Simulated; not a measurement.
CaS (rock salt)

```
CELL_PARAMETERS angstrom
      0.00000     2.84790     2.84790
      2.84790     0.00000     2.84790
      2.84790     2.84790     0.00000
ATOMIC_POSITIONS crystal
  Ca 0.00000 0.00000 0.00000
  S  0.50000 0.50000 0.50000
```

The relaxed cell is deformed in two ways at once: its volume V is scaled, and at that volume it is stretched along z (the c axis of the conventional cell) so that c/a changes. Fractional atomic positions are held.

Method: r2SCAN (plane waves to 500 eV, PAW, scalar-relativistic). k mesh 10×10×10 (Γ-centred), Fermi-Dirac smearing 0.05 eV. Compression counts positive. CaS was relaxed with its symmetry unable to fall.

At one point of the scan the stress tensor (GPa) is:

```
   1.29     0.00     0.00
   0.00     1.29     0.00
   0.00     0.00     1.29
```

### Question
Which point is it?
(A) V/V₀ = 1.000, (c/a)/(c/a)₀ = 0.980
(B) V/V₀ = 0.980, (c/a)/(c/a)₀ = 1.000
(C) V/V₀ = 1.000, (c/a)/(c/a)₀ = 1.020
(D) V/V₀ = 0.960, (c/a)/(c/a)₀ = 1.040

### Answer
B, V/V₀ = 0.980, (c/a)/(c/a)₀ = 1.000

(Under strain, the slope of the energy per volume gives the stress and its curvature an elastic modulus.)
